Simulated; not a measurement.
CaTiO3 in space group Cmcm (No. 63; Pearson symbol oS40) at seven volumes, the unnamed program at the PBEsol level (PAW), shape and atoms relaxed at each. One row is withheld.

```csv
V (Å³/atom),P (GPa),gap on the k-mesh (eV)
10.062,?,?
10.393,13.13,2.33
10.725,6.05,2.26
11.057,-0.01,2.19
11.388,-5.19,2.12
11.720,-9.61,2.05
12.052,-13.40,1.98
```

Question: Fit the shown pressures and predict the withheld one.

Answer: Third-order Birch–Murnaghan: P = (3/2)B₀(x^(7/2) − x^(5/2))[1 + (3/4)(B′ − 4)(x − 1)] with x = (V₀/V)^(2/3). Least squares on the six rows gives V₀ = 11.056 Å³/atom, B₀ = 186.3 GPa, B′ = 4.22. At V = 10.062, x = 1.0648 and P = 21.42 GPa. The run itself gave 21.40 GPa.

Question: Do the same for the gap.

Answer: A parabola in y = ln(V/V₀) gives E_g = 2.19 + (-2.3)y + (-1)y² eV; at y = -0.0942 that is 2.40 eV. The run gave 2.41 eV.

The workflow started from a Materials Project entry (that database holds measured and hypothetical structures alike); the Crystallography Open Database copy checked does not list it. COD files the formula under space group No. 11, 62, 65, 140, 221. Whether it is the stable phase at ambient conditions was not checked. The PBEsol relaxation kept the symmetry of its start. At this level the phase is dynamically unstable (imaginary phonons). No spin polarisation was allowed.

Potentials: the later of the program's two PAW sets.
